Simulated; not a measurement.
Data:

Te$_{2}$Mo:
```
CELL_PARAMETERS angstrom
      3.54639     0.00000     0.00000
     -1.77319     3.07126     0.00000
      0.00000     0.00000    14.25638
ATOMIC_POSITIONS crystal
  Mo 0.33333 0.66667 0.25000
  Mo 0.66667 0.33333 0.75000
  Te 0.33333 0.66667 0.62430
  Te 0.66667 0.33333 0.12430
  Te 0.66667 0.33333 0.37570
  Te 0.33333 0.66667 0.87570
```

This is the r²SCAN+D4-relaxed structure.

Task: All from r²SCAN+D4 (plane waves, PAW), unless another level is named. Give the Bader charges.

Result: Mo +0.68, Te -0.34 e.

Space group P6_3/mmc. The cell was relaxed with r²SCAN+D4 under the symmetry of its start. No spin polarisation was allowed. Scalar-relativistic: spin–orbit coupling is off unless named, which matters more the heavier the elements.

Potentials: the later of the program's two PAW sets.
